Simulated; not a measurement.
## Stress against strain in MgS

```
CELL_PARAMETERS angstrom
0.00000 2.60165 2.60165
2.60165 0.00000 2.60165
2.60165 2.60165 0.00000
ATOMIC_POSITIONS crystal
Mg 0.00000 0.00000 0.00000
S 0.50000 0.50000 0.50000
```

Atoms are numbered in the order listed.

The cell comes from COD entry 9008672, which wasn't checked; take it as a given geometry.

The calculation used an electronic-structure code, DFT, LDA, all-electron LAPW, scalar-relativistic.

Numerical set-up: a Γ-centred 8×8×8 k mesh, Fermi–Dirac smearing of 0.01 eV, basis error target 0.25 meV/atom, no spin polarisation.

The strain is applied along the Cartesian axes of the cell as listed (the other components stay zero). Fractional coordinates are held (clamped ions).

σ is the change of stress from the unstrained cell, whose pressure is -3.25 GPa (positive in compression); in σ tension is positive, so slopes are stress–strain coefficients at that pressure.

Only quantities that a quadratic follows smoothly over the whole series are listed; rougher ones are left out.

```csv
εxx = εyy,σzz (GPa),σxx (GPa)
-0.0300,-2.40,-6.30
-0.0200,-1.57,-3.92
-0.0100,-0.77,-1.83
0.0000,0.00,0.00
0.0200,1.46,2.98
0.0300,2.15,4.18
```

(1) Fit the series and read off the stiffness at zero strain.

(2) One run, at εxx = εyy = 0.0100, is withheld. Predict its row.

Results:

(1) Least-squares fits y = p0 + p1 x + p2 x² to the rows give σzz (GPa): p1 = 75.8, p2 = -140; σxx (GPa): p1 = 174, p2 = -1200. So 2 C12 = 76 GPa and C11 + C12 = 174 GPa.

(2) The fits give 0.74, 1.63; the run gave 0.74, 1.60.

Cost: 6 timed runs behind this (inputs of 2 atoms) took 7.8 to 9 s of wall time each (median 9 s), on one thread of Arm Neoverse V1 or Arm Neoverse V2. Launch command: `dft run input.yaml --threads 1 --pin off --max-ram 3072MiB --backend cpu --events-out ev --progress --plain --runs-dir out`. The hosts were shared, so the times are rough. The program was a development build.
